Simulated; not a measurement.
Starting cell, ZrSe2 (CdI2 type):

```yaml
crystal:
  lattice:
    - [3.78852, 0.00000, 0.00000]
    - [-1.89426, 3.28095, 0.00000]
    - [0.00000, 0.00000, 6.18210]
  atoms:
    - { symbol: Zr, position: [0.00000, 0.00000, 0.00000] }
    - { symbol: Se, position: [0.33333, 0.66667, 0.25371] }
    - { symbol: Se, position: [0.66667, 0.33333, 0.74629] }
```

Scan: atom 3 (Se, nearest neighbour Zr at 2.692 Å; its periodic images, 3.8 Å or more away, move with it) is displaced along Cartesian z, direction (0.000, 0.000, 1.000) in Cartesian axes, by s. The other atoms stay.

Calculation: r2SCAN+rVV10 (plane waves to 500 eV, PAW, scalar-relativistic). k mesh 8×8×5 (Γ-centred), Fermi-Dirac smearing 0.05 eV. The energy includes the smearing's −TS. As the smearing reaches across the gap at some points, energies and forces of such displacements shift with the k mesh and the smearing. ZrSe2 is run without spin polarisation. ZrSe2 was relaxed with its symmetry unable to fall. ΔE is measured from the undisplaced structure.

Successive frames, forces in eV/Å:

| frame | ΔE (eV/cell) | F on Zr1 | F on Se2 | F on Se3 |
|---|---|---|---|---|
| s = 0.162 Å | 0.119 | (0.000, 0.000, 1.129) | (0.000, 0.000, 0.363) | (0.000, 0.000, -1.493) |
| s = 0.000 Å | 0.000 | (0.000, 0.000, 0.000) | (0.000, 0.000, -0.002) | (0.000, 0.000, 0.002) |
| s = -0.162 Å | 0.113 | (0.000, 0.000, -1.030) | (0.000, 0.000, -0.340) | (0.000, 0.000, 1.371) |

Question: What are the energy and the forces in the next frame, s = -0.324 Å?

Answer: ΔE (eV/cell) = 0.433.

| atom | Fx | Fy | Fz |
|---|---|---|---|
| Zr1 | 0.000 | 0.000 | -1.896 |
| Se2 | 0.000 | 0.000 | -0.642 |
| Se3 | 0.000 | 0.000 | 2.537 |

(For displaced atoms, the force is minus the slope of the energy, and its curvature is a force constant, which sets phonon frequencies.)
